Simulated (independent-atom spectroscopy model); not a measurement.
# X-ray reflectivity of Ta / InSb / Si

Calculated: specular X-ray reflectivity by Parratt recursion with Névot-Croce roughness and Henke factors; no beam divergence or background; θ is the grazing angle of incidence, not 2θ. Photon energy 6930.3 eV; layers from the top.

```
layer  density (g/cm³)  thickness (nm)  roughness of its top (nm)
   Ta            14.81            46.5                       0.27
 InSb             5.05            22.3                       0.55
   Si             2.33       substrate                       0.58
```

| θ (°) | log₁₀ R |
| --- | --- |
| 0.07 | -0.01 |
| 0.09 | -0.01 |
| 0.11 | -0.02 |
| 0.13 | -0.02 |
| 0.15 | -0.02 |
| 0.17 | -0.03 |
| 0.19 | -0.03 |
| 0.21 | -0.04 |
| 0.23 | -0.04 |
| 0.25 | -0.04 |
| 0.27 | -0.05 |
| 0.29 | -0.05 |
| 0.31 | -0.06 |
| 0.33 | -0.06 |
| 0.35 | -0.07 |
| 0.37 | -0.08 |
| 0.39 | -0.08 |
| 0.41 | -0.09 |
| 0.43 | -0.10 |
| 0.45 | -0.11 |
| 0.47 | -0.13 |
| 0.49 | -0.15 |
| 0.51 | -0.18 |
| 0.53 | -0.22 |
| 0.55 | -0.29 |
| 0.57 | -0.42 |
| 0.59 | -0.58 |
| 0.61 | -0.72 |
| 0.63 | -0.83 |
| 0.65 | -0.99 |
| 0.67 | -1.05 |
| 0.69 | -1.11 |
| 0.71 | -1.29 |
| 0.73 | -1.34 |
| 0.75 | -1.30 |
| 0.77 | -1.46 |
| 0.79 | -1.65 |
| 0.81 | -1.54 |
| 0.83 | -1.54 |
| 0.85 | -1.73 |
| 0.87 | -1.88 |
| 0.89 | -1.81 |
| 0.91 | -1.74 |
| 0.93 | -1.84 |
| 0.95 | -2.11 |
| 0.97 | -2.11 |
| 0.99 | -1.91 |
| 1.01 | -1.96 |
| 1.03 | -2.23 |
| 1.05 | -2.35 |

The reflectivity stays below one half from 0.57° on. Away from its ends the grid shows 4 minima deeper than 0.02 in log₁₀ R, and log₁₀ R is -2.3 at 1.05°. Above the critical angle this step would barely resolve the fastest fringes.
